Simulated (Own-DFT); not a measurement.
## Calculated data, Si3N4 (beta silicon nitride, atoms displaced), GaAs (twinned zincblende, atoms displaced)

A calculation, not a measurement: plane-wave PBE density functional theory by an unreviewed code, no spin, of a simulated periodic cell, stress positive in tension, free energy of the whole cell less one offset for each atom, forces on such cells moved up to 12 meV/angstrom on a denser k mesh; offsets are fitted by least squares, one for each functional and potential file, so energies compare only between cells with the same atoms and settings and are not formation energies; the far tail of each file's local potential was reset to the Coulomb form; each entry is a single point on an unrelaxed cell, so the pressure reflects the starting lattice, mostly measured values (interpolated for alloys), from which strain is counted, and rises with the displacements; printed positions are rounded, which can move forces by about a meV/angstrom; the program, named Own-DFT, is a retired in-house code; no spin-orbit coupling; before rounding, a Quantum ESPRESSO 7.3.1 run of the same cell and cutoff gave forces within 1 meV/angstrom rms on each cell, which checks the program and not the settings. Program: Own-DFT development build.

Common to all runs: functional PBE; potential files PseudoDojo norm-conserving, scalar-relativistic, standard set; wave cutoff 42 hartree; occupations Fermi-Dirac; smearing width 0.1 eV.

(1) Si3N4 (beta silicon nitride, atoms displaced)

```
Si3N4
1.0
     15.2120     0.0000     0.0000
     -7.6060    13.1740     0.0000
      0.0000     0.0000     5.8180
Si N Si N Si N Si N Si N Si N Si N Si N
6 8 6 8 6 8 6 8 6 8 6 8 6 8 6 8
Direct
  0.08572 0.38559 0.13365
  0.11507 0.19661 0.10065
  0.29209 0.40386 0.12126
  0.41957 0.12003 0.37664
  0.37606 0.29426 0.36207
  0.20390 0.09431 0.36731
  0.16605 0.01110 0.13123
  0.48270 0.14554 0.12470
  0.34872 0.33045 0.12317
  0.33251 0.48216 0.37932
  0.01755 0.34551 0.38200
  0.14901 0.16132 0.35782
  0.16939 0.32985 0.12836
  0.33448 0.17274 0.35949
  0.08978 0.38355 0.62786
  0.12743 0.20739 0.61636
  0.29850 0.41303 0.62664
  0.41445 0.11986 0.85555
  0.38552 0.30209 0.88252
  0.20045 0.08455 0.86664
  0.16487 0.01467 0.61024
  0.48354 0.14938 0.62647
  0.35376 0.33852 0.62564
  0.33693 0.48331 0.89790
  0.01939 0.35698 0.87991
  0.14760 0.17002 0.88039
  0.15941 0.33172 0.62850
  0.33957 0.17498 0.86679
  0.08018 0.87903 0.13512
  0.11753 0.70568 0.12006
  0.29915 0.91763 0.11346
  0.41079 0.61224 0.37556
  0.38839 0.79681 0.36602
  0.19720 0.58348 0.36196
  0.16869 0.50933 0.12296
  0.48593 0.65320 0.12889
  0.34820 0.83034 0.14074
  0.33073 0.98534 0.38066
  0.01583 0.85386 0.35969
  0.15544 0.66843 0.36886
  0.16282 0.83386 0.12207
  0.32983 0.66501 0.37355
  0.08307 0.87969 0.62949
  0.12020 0.70194 0.61959
  0.29746 0.91210 0.62262
  0.41043 0.61136 0.88964
  0.38073 0.79828 0.87540
  0.20261 0.58324 0.88601
  0.16473 0.51000 0.62537
  0.48289 0.65121 0.63921
  0.34501 0.83267 0.62367
  0.33273 0.97815 0.88658
  0.01216 0.84502 0.87088
  0.15323 0.67238 0.85340
  0.16455 0.83357 0.64562
  0.33208 0.66430 0.89044
  0.59008 0.37944 0.12018
  0.61118 0.20640 0.12729
  0.80134 0.41704 0.13068
  0.91193 0.11679 0.38269
  0.88740 0.30809 0.37956
  0.70458 0.08626 0.37023
  0.66550 0.01331 0.11657
  0.97857 0.14320 0.11760
  0.85261 0.33455 0.12719
  0.83925 0.48362 0.38267
  0.51004 0.34671 0.37736
  0.64672 0.16315 0.37537
  0.67468 0.33336 0.13011
  0.83932 0.16834 0.37119
  0.57858 0.38483 0.63912
  0.60930 0.19914 0.63218
  0.79492 0.41175 0.61143
  0.91907 0.11634 0.87004
  0.88694 0.29570 0.86310
  0.70479 0.08763 0.87233
  0.67106 0.01665 0.62540
  0.98358 0.14362 0.62570
  0.84723 0.32927 0.64134
  0.83287 0.48026 0.88391
  0.51319 0.34400 0.87422
  0.65345 0.16770 0.87028
  0.66535 0.32898 0.62699
  0.83600 0.16492 0.87552
  0.58387 0.88856 0.12016
  0.61353 0.70276 0.12224
  0.80066 0.91988 0.13396
  0.91451 0.62012 0.36458
  0.88186 0.79916 0.37659
  0.70702 0.58927 0.35562
  0.66290 0.51992 0.13496
  0.98307 0.65326 0.13242
  0.84805 0.83083 0.13090
  0.83047 0.98325 0.36392
  0.51474 0.85011 0.37351
  0.64392 0.66039 0.39206
  0.67391 0.83488 0.12245
  0.83263 0.66913 0.37351
  0.58596 0.88749 0.61547
  0.62496 0.70818 0.61411
  0.79709 0.91107 0.62176
  0.92110 0.61828 0.89130
  0.87966 0.79802 0.87057
  0.70026 0.59079 0.87589
  0.66288 0.51157 0.63092
  0.98434 0.64670 0.62881
  0.85954 0.83531 0.62521
  0.84197 0.98479 0.87884
  0.51362 0.85301 0.87437
  0.64751 0.66114 0.88448
  0.67176 0.83821 0.63340
  0.82575 0.66924 0.87106
```

```
k mesh                            : 2 x 2 x 4 centred on Gamma
free energy of cell above offsets : -6.396 eV
pressure                          : 8.53 GPa
stress xx                         : -6.04 GPa
stress yy                         : -6.64 GPa
stress zz                         : -12.91 GPa
stress yz                         : 1.03 GPa
stress xz                         : 0.25 GPa
stress xy                         : 0.06 GPa
```

Force:
```
element  x (eV/Å)  y (eV/Å)  z (eV/Å)
     Si      1.68    -3.088    -0.789
     Si    -6.555     2.881     8.567
     Si      0.58     2.347     2.243
     Si    -3.809    -1.742    -1.195
     Si     3.282     1.894     3.391
     Si     3.637    -4.199    -0.327
      N    -0.556     1.817    -2.035
      N    -0.212     0.659    -1.669
      N    -2.295      1.68    -0.747
      N      0.29    -0.596    -1.074
      N    -1.355     0.623     -0.12
      N    -2.446     2.443     1.122
      N    -3.157    -1.444    -0.112
      N     1.186    -3.459       0.7
     Si    -2.972     0.335     0.549
     Si    -3.858    -1.256    -0.646
     Si    -1.402     0.602     1.109
     Si    -2.035    -2.261     4.809
     Si     0.954     -1.19     -2.43
     Si     1.056    -0.108     1.134
      N    -0.366     0.732     1.549
      N     0.498     0.063    -1.325
      N    -0.827    -0.372    -0.035
      N    -0.151    -0.965    -2.854
      N    -0.592    -0.868    -0.318
      N     6.557    -3.563    -8.084
      N     5.902    -0.515    -0.095
      N    -1.569    -2.933    -0.242
     Si     2.653     2.215    -5.249
     Si      0.39     0.887    -0.567
     Si    -0.895    -4.423     6.937
     Si      -0.2     1.221     1.784
     Si    -1.811    -2.034     3.119
     Si     2.581     0.656     2.937
      N    -0.941     1.593     0.629
      N    -0.572    -0.617     0.833
      N    -2.154     1.988    -3.482
      N     0.905     1.362    -0.997
      N    -2.752    -2.014     5.919
      N    -1.276    -0.516    -1.152
      N      1.82    -0.239     0.503
      N     0.822    -0.481      0.09
     Si     0.326     1.119    -1.559
     Si     -3.63     2.023    -2.256
     Si    -1.664    -0.413     0.475
     Si       0.2     1.861    -1.507
     Si     0.806    -1.298     0.338
     Si    -0.221     1.469    -3.318
      N    -0.304     2.705    -0.304
      N     0.862     0.132    -1.416
      N     1.758     -0.49    -0.459
      N     0.531     5.789    -6.359
      N    -0.822     0.162     1.323
      N     2.937    -3.099      5.96
      N     1.093    -0.541    -1.472
      N    -0.588     0.481    -0.414
     Si    -1.156     1.784     2.345
     Si     4.074    -2.122    -0.222
     Si     1.571     -1.94    -0.578
     Si      1.38    -0.745    -1.608
     Si     1.794    -3.644         0
     Si     0.317     1.783     0.045
      N    -0.142     1.531     0.969
      N     3.408     1.824     2.456
      N    -0.559     0.989     -0.69
      N    -0.101     2.374    -2.041
      N     0.792     0.229    -0.885
      N    -0.215    -0.402    -0.046
      N    -3.097     0.842    -0.088
      N    -3.583     1.152     0.258
     Si     3.625     0.426    -4.593
     Si     3.823     1.404    -1.304
     Si    -0.333    -1.559     4.797
     Si    -2.634    -1.565     0.092
     Si     0.996     -1.07     4.465
     Si      0.37     1.096      0.04
      N    -0.713    -0.611    -0.998
      N       2.9     1.599    -1.492
      N    -1.909      2.25    -4.007
      N     0.394     2.842    -1.805
      N     -0.41     0.082     3.063
      N    -1.076    -0.509     1.478
      N    -2.037     1.032    -0.089
      N    -0.205     0.385    -0.312
     Si     3.045    -2.017     -0.24
     Si      1.11     1.208     1.245
     Si     0.897    -3.752     -4.41
     Si    -1.555    -1.259     5.026
     Si     2.384    -0.771    -1.675
     Si     -1.72     0.542     6.066
      N     0.254    -4.415    -4.221
      N      3.47     1.179    -0.315
      N    -1.545     1.725    -0.979
      N     0.574     2.686     5.157
      N     0.812     0.717     -0.46
      N     2.293    -0.899    -5.121
      N    -3.415    -0.528     0.205
      N     1.595    -0.336     -0.11
     Si     1.749    -0.503     2.285
     Si    -4.071    -0.132     5.371
     Si     1.537     1.981     0.893
     Si    -4.862    -1.883    -4.675
     Si     2.262    -1.128     3.237
     Si     1.876    -2.701    -0.658
      N    -0.017     1.511    -0.665
      N     0.613     0.534     -0.97
      N    -4.607     2.604    -1.162
      N    -0.298    -0.444    -1.507
      N    -0.462     -0.01    -1.145
      N    -2.539     2.035    -1.559
      N    -1.838    -1.625    -0.605
      N     3.863    -0.786     0.331
```

(2) Si3N4 (beta silicon nitride, atoms displaced)

```
Si3N4
1.0
     15.2120     0.0000     0.0000
     -7.6060    13.1740     0.0000
      0.0000     0.0000     5.8180
Si N Si N Si N Si N Si N Si N Si N Si N
6 8 6 8 6 8 6 8 6 8 6 8 6 8 6 8
Direct
  0.08909 0.39024 0.11937
  0.11306 0.20159 0.11872
  0.30059 0.41806 0.13250
  0.41482 0.11460 0.36416
  0.38752 0.29253 0.37668
  0.20556 0.08849 0.37252
  0.16809 0.01163 0.13121
  0.48523 0.14537 0.13247
  0.35625 0.33972 0.13472
  0.32459 0.47261 0.37372
  0.02128 0.35520 0.37222
  0.15175 0.16573 0.36782
  0.17092 0.33606 0.13450
  0.33031 0.16903 0.37561
  0.08790 0.38434 0.61564
  0.11473 0.20035 0.60768
  0.29863 0.41486 0.62573
  0.41029 0.11167 0.87377
  0.38855 0.30297 0.86623
  0.20259 0.08488 0.86330
  0.16417 0.01125 0.62453
  0.47854 0.14564 0.62913
  0.34313 0.33953 0.63125
  0.34180 0.49148 0.88872
  0.01410 0.34920 0.87714
  0.14948 0.16508 0.87081
  0.16675 0.33382 0.62016
  0.33246 0.17009 0.87389
  0.08658 0.88488 0.11076
  0.11457 0.69943 0.11901
  0.29849 0.90952 0.12164
  0.41759 0.61241 0.37803
  0.38138 0.79712 0.38097
  0.19899 0.58911 0.37716
  0.16574 0.51059 0.13527
  0.47886 0.65090 0.11829
  0.34661 0.83105 0.13348
  0.32824 0.98237 0.38240
  0.01496 0.85475 0.36471
  0.15866 0.66770 0.37833
  0.17666 0.84536 0.13570
  0.33902 0.67279 0.36392
  0.08453 0.87961 0.63360
  0.11073 0.69842 0.63159
  0.30117 0.91598 0.63709
  0.41922 0.61115 0.87664
  0.39462 0.79642 0.87228
  0.20533 0.58487 0.87910
  0.16805 0.51769 0.62202
  0.49321 0.66224 0.61593
  0.35514 0.83590 0.62430
  0.32680 0.97869 0.88395
  0.01652 0.85111 0.85849
  0.15009 0.66596 0.87544
  0.16658 0.83458 0.62436
  0.33071 0.66494 0.86586
  0.58216 0.38039 0.12332
  0.62186 0.20364 0.13934
  0.79567 0.40814 0.13960
  0.91335 0.11133 0.38207
  0.87855 0.29334 0.36746
  0.69884 0.08483 0.37429
  0.66543 0.01319 0.11722
  0.98745 0.15076 0.12754
  0.84478 0.33511 0.11894
  0.83475 0.48699 0.36784
  0.50707 0.34964 0.38053
  0.64412 0.16391 0.37673
  0.66107 0.33315 0.12544
  0.83185 0.16699 0.37786
  0.59067 0.39095 0.63444
  0.61776 0.20563 0.64486
  0.79761 0.41873 0.61648
  0.91395 0.11815 0.88561
  0.88070 0.29840 0.86069
  0.69231 0.08592 0.86617
  0.66537 0.02232 0.62523
  0.98150 0.14891 0.62748
  0.85284 0.33176 0.61796
  0.83484 0.47988 0.88053
  0.52103 0.35260 0.87812
  0.65709 0.17188 0.87229
  0.66533 0.33298 0.63365
  0.83885 0.17440 0.87460
  0.58330 0.87862 0.11556
  0.60596 0.70046 0.12915
  0.80152 0.91502 0.11805
  0.91058 0.60959 0.37308
  0.88045 0.79807 0.38952
  0.69617 0.58237 0.37637
  0.67110 0.51801 0.12298
  0.98237 0.65065 0.12259
  0.85660 0.83755 0.11868
  0.83640 0.98781 0.37793
  0.51292 0.84963 0.38182
  0.64648 0.66482 0.38443
  0.66566 0.83503 0.12477
  0.83472 0.67109 0.37924
  0.58552 0.88312 0.62142
  0.61937 0.70632 0.62920
  0.80150 0.91486 0.61566
  0.91350 0.60921 0.84828
  0.88046 0.79193 0.87889
  0.70182 0.58477 0.88097
  0.66496 0.50477 0.62673
  0.98938 0.64507 0.64718
  0.84644 0.83094 0.62147
  0.83665 0.98486 0.87133
  0.51588 0.84825 0.86543
  0.65071 0.66741 0.87599
  0.66808 0.83788 0.62102
  0.83953 0.67015 0.88398
```

```
k mesh                            : 2 x 2 x 4 centred on Gamma
free energy of cell above offsets : -5.640 eV
pressure                          : 8.8 GPa
stress xx                         : -6.26 GPa
stress yy                         : -9.85 GPa
stress zz                         : -10.3 GPa
stress yz                         : 0.49 GPa
stress xz                         : 0.54 GPa
stress xy                         : -0.65 GPa
```

Force:
```
element  x (eV/Å)  y (eV/Å)  z (eV/Å)
     Si     1.127    -4.557     0.398
     Si     2.395     2.206    -0.228
     Si     0.393    -4.942    -3.297
     Si    -2.672    -1.716     3.128
     Si    -7.005     1.342    -0.084
     Si    -1.201    -2.302     0.089
      N    -0.638     2.504        -2
      N     1.248      0.85     -3.02
      N     0.323       0.1    -1.653
      N     1.156     7.819     3.011
      N    -3.492    -1.662    -1.139
      N    -0.209    -0.534    -0.474
      N    -1.233     -0.67    -1.217
      N     3.269    -1.847    -0.035
     Si     0.317     0.245      1.89
     Si    -0.322      1.23     2.632
     Si    -3.618    -0.271     2.037
     Si    -1.609     0.252     1.244
     Si    -2.014    -0.834     2.001
     Si    -0.683     0.469     2.292
      N    -0.014     1.052    -0.745
      N     2.645     1.277    -0.487
      N     6.088    -3.085    -0.284
      N    -0.196    -3.628    -2.043
      N    -0.284     0.761    -1.057
      N    -0.097    -0.522    -0.863
      N     0.018    -0.242     0.535
      N     1.781     -0.32    -0.155
     Si     1.133    -0.298     2.185
     Si    -0.265     2.978     1.907
     Si     0.566     1.191     2.934
     Si    -4.589    -0.065     0.056
     Si     0.908    -0.133     -1.07
     Si     5.369    -1.348    -0.237
      N     0.019     4.935     -1.28
      N     2.695     0.864     2.496
      N     1.905     0.137    -2.223
      N     1.404     1.636    -0.836
      N    -0.491     -0.98      1.43
      N      -5.4     2.254    -0.282
      N     -3.88    -6.197     -0.76
      N     0.415    -4.058     0.508
     Si     1.721     2.024    -5.738
     Si      4.66     3.985    -1.261
     Si    -0.863    -2.601    -2.517
     Si    -4.199     3.344    -3.636
     Si    -6.583    -2.138     0.552
     Si    -1.106     0.316    -0.146
      N    -0.194    -0.953      1.01
      N    -1.126    -2.269     1.672
      N    -1.269     1.235     2.466
      N      1.19     3.657    -0.585
      N    -3.077    -1.692      3.82
      N     1.276    -1.375     0.153
      N         1    -2.198     0.432
      N      3.31     0.648     0.268
     Si     0.115     1.436     2.633
     Si     -3.33     0.917    -2.964
     Si     -2.91      0.98    -3.141
     Si    -1.223     3.599    -0.911
     Si     3.132     0.898    -0.486
     Si     0.927     1.413    -1.449
      N    -1.029     0.027     0.175
      N    -1.829    -1.202     0.962
      N     2.059    -1.591     0.547
      N    -0.204    -1.879     1.371
      N     6.621      3.26     0.536
      N     2.232    -0.836     2.998
      N     2.469    -0.229     0.794
      N     0.294    -1.773    -0.545
     Si    -0.953    -8.884     -1.63
     Si    -2.795    -0.519    -3.563
     Si     0.949    -3.392     2.273
     Si    -0.882     0.372    -1.356
     Si     2.866     0.075     2.706
     Si      5.14     0.912      2.52
      N    -0.429    -3.856    -0.884
      N     1.411     0.318     0.157
      N    -4.277     2.925      -1.8
      N    -0.316     0.697    -1.051
      N     -2.49    -0.776    -1.402
      N    -1.371      0.41      2.82
      N     0.474      1.18    -0.694
      N    -1.626    -3.476     0.321
     Si    -0.215     1.878      2.47
     Si     2.957     1.705     -0.06
     Si    -0.627     -0.92     0.454
     Si    -0.497     5.357    -0.783
     Si     3.872     0.157    -4.383
     Si     1.769     2.404     0.456
      N    -0.999    -2.594     1.304
      N     1.007    -0.575    -0.017
      N    -2.153     0.561     1.678
      N      0.07    -2.588    -1.788
      N     0.865     0.606    -2.142
      N     0.615    -1.116    -1.841
      N     1.492    -1.478    -0.012
      N    -0.174    -3.558     0.583
     Si     0.903     1.529    -1.095
     Si     0.013     1.771     0.026
     Si      -1.3     -0.46      1.94
     Si    -3.841    -0.251     8.598
     Si     1.412     2.627    -1.073
     Si      1.12     2.286     -1.43
      N     0.498     9.629    -0.184
      N    -1.386    -0.807    -7.265
      N    -1.625      0.98     2.901
      N     0.032     0.613    -0.146
      N     2.362     1.128     1.047
      N     0.337    -1.079     0.976
      N     1.302    -0.266     0.125
      N    -0.833    -4.418    -1.074
```

(3) GaAs (twinned zincblende, atoms displaced)

```
GaAs
1.0
      5.6533    -5.6533     0.0000
      0.0000     5.6533    -5.6533
     11.3066    11.3066    11.3066
Ga As Ga As Ga As Ga As Ga As Ga As Ga As Ga As Ga As Ga As Ga As Ga As Ga As Ga As Ga As Ga As Ga As Ga As Ga As Ga As Ga As Ga As Ga As Ga As
1 1 1 1 1 1 1 1 1 1 1 1 1 1 1 1 1 1 1 1 1 1 1 1 1 1 1 1 1 1 1 1 1 1 1 1 1 1 1 1 1 1 1 1 1 1 1 1
Direct
  0.00029 0.00521 0.43820
  0.99720 0.99622 0.06469
  0.16546 0.33518 0.10367
  0.16437 0.33159 0.22739
  0.32739 0.15879 0.27303
  0.33848 0.16637 0.39272
  0.00478 0.50557 0.43764
  0.00250 0.49735 0.06098
  0.16806 0.83503 0.10543
  0.16054 0.83130 0.22903
  0.32827 0.66536 0.26961
  0.34435 0.66362 0.39723
  0.51227 0.01304 0.43771
  0.49844 0.99989 0.06342
  0.66764 0.33328 0.10330
  0.66263 0.33408 0.22902
  0.83729 0.16597 0.27257
  0.82759 0.16408 0.39590
  0.49421 0.49624 0.43818
  0.50150 0.50285 0.05702
  0.66316 0.82909 0.10412
  0.67342 0.83384 0.22949
  0.83435 0.67291 0.27194
  0.83104 0.66397 0.39745
  0.00191 0.99917 0.94006
  0.99540 0.99387 0.56378
  0.82834 0.65830 0.60700
  0.82950 0.66975 0.72705
  0.65944 0.82965 0.76873
  0.66045 0.83886 0.89824
  0.00234 0.50678 0.93800
  0.99767 0.49895 0.56287
  0.84120 0.17364 0.60624
  0.83158 0.17074 0.72904
  0.65445 0.32535 0.77106
  0.66295 0.33665 0.89636
  0.50378 0.00636 0.93643
  0.49024 0.99680 0.56288
  0.33391 0.66440 0.60438
  0.33493 0.66904 0.72942
  0.16562 0.83123 0.77163
  0.16841 0.83452 0.89549
  0.49503 0.50150 0.93751
  0.49901 0.49800 0.56286
  0.33128 0.16438 0.60381
  0.33592 0.16304 0.72946
  0.16966 0.33283 0.76848
  0.15850 0.33311 0.89730
```

```
k mesh                            : 4 x 4 x 2 centred on Gamma
free energy of cell above offsets : -19.017 eV
pressure                          : 3.61 GPa
stress xx                         : -3.45 GPa
stress yy                         : -3.88 GPa
stress zz                         : -3.51 GPa
stress yz                         : -0.23 GPa
stress xz                         : -0.56 GPa
stress xy                         : -0.04 GPa
```

Force:
```
element  x (eV/Å)  y (eV/Å)  z (eV/Å)
     Ga     0.041    -0.391     0.199
     As     0.099     0.037    -0.199
     Ga     0.148    -0.545     0.035
     As     0.424     0.033     0.174
     Ga    -0.365    -0.418    -0.976
     As     0.183     0.882     0.652
     Ga    -0.007    -0.335     0.049
     As     0.123     0.735    -0.064
     Ga    -0.285    -0.232     0.113
     As     0.315    -0.157     0.087
     Ga     0.495    -0.164     0.121
     As    -0.789     0.855    -0.925
     Ga    -0.771     0.196     1.046
     As    -0.013    -0.174    -0.098
     Ga     0.026     0.242    -0.087
     As     0.254    -0.118     0.132
     Ga    -0.609     0.144    -0.435
     As     0.948    -0.323    -0.693
     Ga      0.46    -0.663     0.262
     As      0.69     0.687     1.137
     Ga     0.055     0.093    -0.019
     As    -0.698     0.567    -0.101
     Ga    -0.091    -0.265     0.752
     As     0.055     0.117     -0.36
     Ga    -0.385     0.084    -0.127
     As     0.053     0.119    -0.076
     Ga     -0.31    -0.321    -0.624
     As     0.622     0.184     0.964
     Ga     0.893      0.39    -0.133
     As     0.069     -1.24    -0.181
     Ga    -0.441    -0.098     0.068
     As     0.222     -0.06    -0.146
     Ga    -0.823    -0.138     0.285
     As     0.219    -0.048     0.356
     Ga     0.917         0    -0.591
     As     0.159    -0.122    -0.346
     Ga    -0.074     0.598      0.24
     As     0.786    -0.514    -0.223
     Ga    -0.177     0.162    -0.032
     As    -0.565    -0.024     0.156
     Ga    -0.323     0.065    -0.012
     As     0.031     0.204    -0.144
     Ga    -0.653    -0.322    -0.582
     As    -0.027     0.011     0.147
     Ga    -0.112     0.291     0.064
     As    -0.817     0.211    -0.006
     Ga     0.156     0.422     0.375
     As    -0.108     -0.66    -0.238
```
